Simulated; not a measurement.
YSiNO$_{2}$:
```
CELL_PARAMETERS angstrom
      3.57481     0.00000     0.00000
      0.00000     3.57481     0.00000
      0.00000     0.00000     3.68476
ATOMIC_POSITIONS crystal
  Y  0.00000 0.00000 0.50000
  Si 0.50000 0.50000 0.00000
  N  0.50000 0.50000 0.50000
  O  0.50000 0.00000 0.00000
  O  0.00000 0.50000 0.00000
```

The unnamed program at the PBEsol level (PAW) gives a gap of 1.51 eV without spin–orbit coupling, maximum at A, minimum at Γ.

Question: What happens when spin–orbit coupling is switched on?

Answer: The gap drops by 0.01 eV, to 1.50 eV; maximum at A, minimum at Γ.

Question: Give the electron effective mass with spin–orbit coupling.

Answer: 0.33, 0.33, 0.39 mₑ (principal values).

Question: Give the hole effective mass with spin–orbit coupling.

Answer: 0.41, 0.60, 0.64 mₑ (principal values).

Space group P4/mmm. The start of the workflow was typed in or built on a structure type; neither database checked (COD, Materials Project) lists it. COD files the formula under space group No. 15, 63, so this cell is another polymorph or a model. Its standing as an ambient phase is unchecked. Symmetry was held in the PBEsol relaxation. At this level the phase is dynamically unstable (imaginary phonons). No spin polarisation was allowed.

Potentials: the earlier of the program's two PAW sets. The files were generated under PBE; for other functionals the program regenerates the frozen cores, and for LDA and PBEsol the local potential too.
